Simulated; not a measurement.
With PBEsol in a plane-wave PAW code, TaSnO in the tetragonal phase (P4/nmm; Ta on 2c, Sn on 2a, O on 2c) relaxes to a = 3.986 Å, c = 6.624 Å. Its formation energy from the elements is -20 kJ/mol of atoms, with no fitted shifts.

Electronic character: metallic (no gap).

The start of the workflow was typed in or built on a structure type; neither database checked (COD, Materials Project) lists it. Its standing as an ambient phase is unchecked. The PBEsol relaxation kept the symmetry of its start; its stability against distortions is not shown here. The run is not spin-polarised. The references are the lowest solids computed at this level, not always the standard phases (solids in place of the gases). Spin–orbit coupling is left out wherever it is not named.

Potentials: the earlier of the program's two PAW sets. The files were generated under PBE; for other functionals the program regenerates the frozen cores, and for LDA and PBEsol the local potential too.
